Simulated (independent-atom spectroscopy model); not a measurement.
**X-ray reflectivity of SiC / VO₂ / Si**

Model calculation of the specular X-ray reflectivity by Parratt recursion with Névot-Croce roughness and Henke factors; no beam divergence or background; θ is the grazing angle of incidence, not 2θ. Photon energy 10000 eV; layers from the top.

| layer | density (g/cm³) | thickness (nm) | roughness of its top (nm) |
| --- | --- | --- | --- |
| SiC | 3.08 | 10.7 | 0.96 |
| VO₂ | 4.2 | 2.53 | 0.84 |
| Si | 2.33 | substrate | 0.84 |

(θ (°), log₁₀ R): (0.100, -0.01), (0.150, -0.01), (0.200, -0.23), (0.250, -0.84), (0.300, -2.03), (0.350, -2.38), (0.400, -2.04), (0.450, -2.19), (0.500, -2.68), (0.550, -3.92), (0.600, -3.75), (0.650, -3.25), (0.700, -3.27), (0.750, -3.60), (0.800, -4.34), (0.850, -6.12), (0.900, -4.57), (0.950, -4.40), (1.000, -4.58), (1.050, -5.08), (1.100, -6.27), (1.150, -6.21), (1.200, -5.75), (1.250, -5.83), (1.300, -6.25), (1.350, -7.09), (1.400, -7.17), (1.450, -6.90), (1.500, -7.05), (1.550, -7.61)

The reflectivity stays below one half from 0.25° on. Away from its ends the grid shows 5 minima deeper than 0.02 in log₁₀ R, and log₁₀ R is -7.6 at 1.55°.
